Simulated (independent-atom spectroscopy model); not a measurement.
**X-ray reflectivity of Au / ZnO / Hf / Si**

Simulated: specular X-ray reflectivity by Parratt recursion with Névot-Croce roughness and Henke factors; no beam divergence or background; θ is the grazing angle of incidence, not 2θ. Photon energy 10000 eV; layers from the top.

```
layer  density (g/cm³)  thickness (nm)  roughness of its top (nm)
   Au            18.89            26.7                       0.67
  ZnO             5.09            27.4                       0.25
   Hf            11.84            5.45                        0.1
   Si             2.33       substrate                       0.55
```

(θ (°), log₁₀ R): (0.060, -0.01), (0.070, -0.01), (0.080, -0.01), (0.090, -0.01), (0.100, -0.02), (0.110, -0.02), (0.120, -0.02), (0.130, -0.02), (0.140, -0.02), (0.150, -0.02), (0.160, -0.03), (0.170, -0.03), (0.180, -0.03), (0.190, -0.03), (0.200, -0.03), (0.210, -0.04), (0.220, -0.04), (0.230, -0.04), (0.240, -0.04), (0.250, -0.05), (0.260, -0.05), (0.270, -0.05), (0.280, -0.06), (0.290, -0.06), (0.300, -0.06), (0.310, -0.07), (0.320, -0.07), (0.330, -0.08), (0.340, -0.08), (0.350, -0.09), (0.360, -0.10), (0.370, -0.11), (0.380, -0.12), (0.390, -0.13), (0.400, -0.15), (0.410, -0.17), (0.420, -0.21), (0.430, -0.27), (0.440, -0.37), (0.450, -0.52), (0.460, -0.65), (0.470, -0.70), (0.480, -0.72), (0.490, -0.79), (0.500, -1.03), (0.510, -1.40), (0.520, -1.30), (0.530, -1.08), (0.540, -1.05), (0.550, -1.16)

The reflectivity stays below one half from 0.44° on. Away from its ends the grid shows 1 minimum deeper than 0.02 in log₁₀ R, and log₁₀ R is -1.2 at 0.55°.
